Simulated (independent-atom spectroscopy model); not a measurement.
Simulated characterisation of K₂NiO₂

Density 2.796 g/cm³ (from a cell in the Crystallography Open Database); formula mass 169 g/mol; mass fractions K 46.3 %, Ni 34.8 %, O 18.9 %.

**Ion backscattering.** Simulated ion backscattering from a thin film (Rutherford cross sections with L'Ecuyer screening, mean atomic weights, no energy loss or resonances); ideal resolution, and atoms about as light as the ion give no peak.

Conditions: 1.5 MeV ⁴He ions, scattering angle 165°.

```tsv
energy (keV)	assignment	relative intensity	kinematic factor	cross section (b/sr)
549	O	14.6	0.3659	0.134
1002	K	91.3	0.6677	0.840
1147	Ni	100.0	0.7645	1.84
```

**Neutron scattering length density.** Computed from tabulated neutron scattering lengths and cross sections; absorption goes as the wavelength, and magnetic scattering is left out.

Wavelength 1.798 Å.

* Scattering length density: 2.92 × 10⁻⁶ Å⁻²
* Critical q: 0.0121 Å⁻¹
* Absorption coefficient: 0.0866 cm⁻¹
* Incoherent coefficient: 0.0572 cm⁻¹
* N × coherent cross section (no crystal structure): 0.251 cm⁻¹
* 1/e length, absorption and incoherent: 69.5 mm
* X-ray scattering length density at Cu Kα (rₑNΣf₁, Henke): 22.5 × 10⁻⁶ Å⁻²
